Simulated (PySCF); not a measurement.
What different calculations give for CH5B (SMILES BC)

| quantity | value | level | conditions |
|---|---|---|---|
| dipole moment | 0.60 D | M06-2X/def2-TZVPD, PySCF | [1] |
| dipole moment | 0.72 D | r2SCAN/def2-TZVPD, PySCF | [1] |
| highest occupied level | -10.34 eV | M06-2X/def2-TZVPD, PySCF | [1] |
| highest occupied level | -7.90 eV | r2SCAN/def2-TZVPD, PySCF | [1] |
| mean static polarisability | 29.0 bohr³ | M06-2X/def2-TZVPD, PySCF | [1] |
| mean static polarisability | 29.9 bohr³ | r2SCAN/def2-TZVPD, PySCF | [1] |
| orbital gap | 10.01 eV | M06-2X/def2-TZVPD, PySCF | [1] |
| orbital gap | 6.10 eV | r2SCAN/def2-TZVPD, PySCF | [1] |

[1] gas phase, geometry B3LYP-D3(BJ)/def2-TZVP.

Levels differ between rows, so values are not all on one footing.
